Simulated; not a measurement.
Given:

PbF₂:
```
CELL_PARAMETERS angstrom
      6.39418     0.00000     0.00000
      0.00000     3.87537     0.00000
      0.00000     0.00000     7.64987
ATOMIC_POSITIONS crystal
  Pb 0.25484 0.25000 0.89407
  Pb 0.74516 0.75000 0.10593
  Pb 0.24516 0.75000 0.39407
  Pb 0.75484 0.25000 0.60593
  F  0.47067 0.25000 0.15441
  F  0.52933 0.75000 0.84559
  F  0.02933 0.75000 0.65441
  F  0.97067 0.25000 0.34559
  F  0.64042 0.75000 0.43685
  F  0.35958 0.25000 0.56315
  F  0.85958 0.25000 0.93685
  F  0.14042 0.75000 0.06315
```

This is the r²SCAN+D4-relaxed structure.

All from r²SCAN+D4 (plane waves, PAW), unless another level is named. Estimate the Bader charges.

Pb +1.61, F -0.81 to -0.80 e.

Space group Pnma. The workflow started from a Materials Project entry (that database holds measured and hypothetical structures alike); the Crystallography Open Database files this formula in space group No. 62, but the cells were not matched. Whether it is the stable phase at ambient conditions was not checked. The r²SCAN+D4 relaxation kept the symmetry of its start; whether a distortion lowers the energy is not shown. Scalar-relativistic: spin–orbit coupling is off unless named, which matters more the heavier the elements.

Potentials: the later of the program's two PAW sets.
